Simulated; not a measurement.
A scan (energy against volume; even scaling of the relaxed cell, symmetry kept) gave these values. Calculation: PBEsol (plane waves to 420 eV, PAW, scalar-relativistic).

The bulk modulus at fixed cell shape B₀ (third-order Birch-Murnaghan fit) is 328 GPa and the pressure derivative B₀′ (fit) is 4.3. The equilibrium volume of the fit is 11.21 Å³/atom.

Of these crystals, all scanned alike, which one is it?
A. Ni₂Si (Co2Si type, space group Pnma)
B. Cs₂ZrF₆ (space group P-3m1)
C. TaN (space group P-62m)
D. ZnInGaO₄ (InGaZnO4 type, space group R3m)

C, TaN (space group P-62m). The others have, for the bulk modulus at fixed cell shape: ZnInGaO4 171 GPa, Cs2ZrF6 22.7 GPa, Ni2Si 221 GPa

All were relaxed with their symmetry unable to fall. ZnInGaO4 is an ordered model with Ga and Zn in separate layers; in the real crystal they share sites at random. Cs2ZrF6 is run without spin polarisation. Ni2Si is run without spin polarisation. Relaxed Ni2Si has the space group of a phase filed in the COD or a table of measured cells, and wasn't matched to it further. Spin-orbit coupling is left out. TaN is run without spin polarisation. With the shape held, the modulus is that of even scaling; a crystal free to change shape is softer.

(Under strain, the slope of the energy per volume gives the stress and its curvature an elastic modulus.)
